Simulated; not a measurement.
LiNbO$_{3}$:
```cif
data_Li2Nb2O6
_chemical_formula_sum 'Li2 Nb2 O6'
_space_group_name_H-M_alt 'P 1'
_space_group_IT_number 1
_cell_length_a 5.44516
_cell_length_b 5.44516
_cell_length_c 5.44516
_cell_angle_alpha 56.834
_cell_angle_beta 56.834
_cell_angle_gamma 56.834
loop_
_space_group_symop_operation_xyz
  'x, y, z'
loop_
_atom_site_label
_atom_site_type_symbol
_atom_site_fract_x
_atom_site_fract_y
_atom_site_fract_z
_atom_site_occupancy
Li1 Li 0.75000 0.75000 0.75000 1
Li2 Li 0.25000 0.25000 0.25000 1
Nb1 Nb 0.00000 0.00000 0.00000 1
Nb2 Nb 0.50000 0.50000 0.50000 1
O1 O 0.62958 0.87042 0.25000 1
O2 O 0.37042 0.12958 0.75000 1
O3 O 0.25000 0.62958 0.87042 1
O4 O 0.75000 0.37042 0.12958 1
O5 O 0.87042 0.25000 0.62958 1
O6 O 0.12958 0.75000 0.37042 1
```

Relaxed with plane-wave PAW PBEsol. Indices refer to the conventional cell of R-3c, a = 5.183 Å, b = 5.183 Å, c = 13.648 Å, α = 90.00°, β = 90.00°, γ = 120.00°.

**Question.** Simulate the powder diffraction pattern (neutron, λ = 1.5401 Å; lines above 1 %) up to 2θ = 90°.

**Answer.** Simulated powder pattern, neutron, λ = 1.5401 Å (kinematic, ideal powder, no thermal factors, coherent scattering alone; the 30 strongest lines at most, above 1 %, up to 2θ = 90°):

```csv
2θ (°),d (Å),I/Imax (%),hkl
23.70,3.750,94,(0 1 -1 2)
32.94,2.716,2.4,(1 0 -1 4)
34.58,2.591,3.0,(1 1 -2 0)
39.57,2.275,6.4,(0006)
40.00,2.252,100,(1 1 -2 3)
42.35,2.132,1.5,(2 0 -2 2)
48.50,1.875,25,(0 2 -2 4)
53.55,1.709,93,(1 1 -2 6)
54.44,1.683,12,(2 1 -3 1)
55.78,1.646,25,(1 2 -3 2)
60.92,1.519,6.6,(2 1 -3 4)
61.96,1.496,43,(3 0 -3 0)
64.61,1.441,9.4,(1 2 -3 5)
69.08,1.358,15,(2 0 -2 8)
72.08,1.309,39,(1 1 -2 9)
72.28,1.306,14,(1 0 -1 10)
73.98,1.280,7.8,(2 1 -3 7)
76.06,1.250,3.6,(3 0 -3 6)+(0 3 -3 6)
76.34,1.246,23,(2 2 -4 3)
76.80,1.240,16,(1 3 -4 1)
77.93,1.225,44,(3 1 -4 2)
79.61,1.203,4.6,(1 2 -3 8)
85.23,1.137,15,(0 0 0 12)
85.67,1.133,14,(3 1 -4 5)
86.31,1.126,34,(2 2 -4 6)
88.13,1.107,18,(0 4 -4 2)
```

The first step of the workflow began from a Materials Project structure, measured or hypothetical; the Crystallography Open Database files this formula in space group No. 167, but the cells were not matched. It is not the phase usual at ambient conditions (space group No. 161). The cell was relaxed with PBEsol under the symmetry of its start; its stability against distortions is not shown here. The run is not spin-polarised.

Potentials: the earlier of the program's two PAW sets. The files were generated under PBE; for other functionals the program regenerates the frozen cores, and for LDA and PBEsol the local potential too.
